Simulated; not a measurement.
Cd₃Ir: what symmetry allows forces and stress to be

```yaml
crystal:
  lattice:
    - [-2.12168, 2.12168, 4.80459]
    - [2.12168, -2.12168, 4.80459]
    - [2.12168, 2.12168, -4.80459]
  atoms:
    - { symbol: Cd, position: [0.75338, 0.25338, 0.50000] }
    - { symbol: Cd, position: [0.25338, 0.75338, 0.50000] }
    - { symbol: Cd, position: [0.49607, 0.49607, 0.00000] }
    - { symbol: Ir, position: [0.99716, 0.99716, 0.00000] }
```

These are results of an electronic-structure code, DFT PBEsol, scalar-relativistic, plane waves, PAW, not measurements.

Cutoff 420 eV; k points 14×14×14 on the computed 4-atom cell (Γ-centred); Gaussian smearing, width 0.10 eV; no spin polarisation.

This distorted cell has space group I4mm, with 8 operations.

Task: Without a calculation: in which directions can each atom feel a force?

Result: A force must be left unchanged by every operation that keeps its atom in place, so it lies in the space that those operations leave fixed. Atoms that the group maps onto each other feel forces of one size.
| atom | site symmetry | operations at the site | equivalent to atom | allowed force (Cartesian) |
| --- | --- | --- | --- | --- |
| Cd1 | 2mm. | 4 | 1 | along (0.00, 0.00, 1.00) |
| Cd2 | 2mm. | 4 | 1 | along (0.00, 0.00, 1.00) |
| Cd3 | 4mm | 8 | 3 | along (0.00, 0.00, 1.00) |
| Ir4 | 4mm | 8 | 4 | along (0.00, 0.00, 1.00) |

That leaves 3 independent force components of 12, tied by 1 condition that the forces sum to zero, so 2 remain. A relaxation in this cell that keeps the symmetry moves the atoms in these directions alone.

Task: And the stress tensor?

Result: It must be invariant under the point group, which leaves 2 independent components: yz, xz, xy vanish; xx = yy.

Task: Do the computed values obey this?

Result: Yes. Forces (eV/Å):
```
Cd1  0.000  0.000 -0.076
Cd2  0.000  0.000 -0.076
Cd3  0.000  0.000  0.197
Ir4  0.000  0.000 -0.045
```

Stress (GPa, compression positive, xx yy zz yz xz xy): -14.31 -14.31 -16.49 0.00 0.00 0.00. The program imposes the same operations on density, forces and stress, so this confirms the analysis and is no independent test of the calculation.

Spin–orbit coupling is left out, which can shift energies with elements as heavy as these.

Run time: the PBEsol single point behind this (4 atoms in its input) took 2.5 min (wall time) on one thread (processor not recorded). The program was a development build.
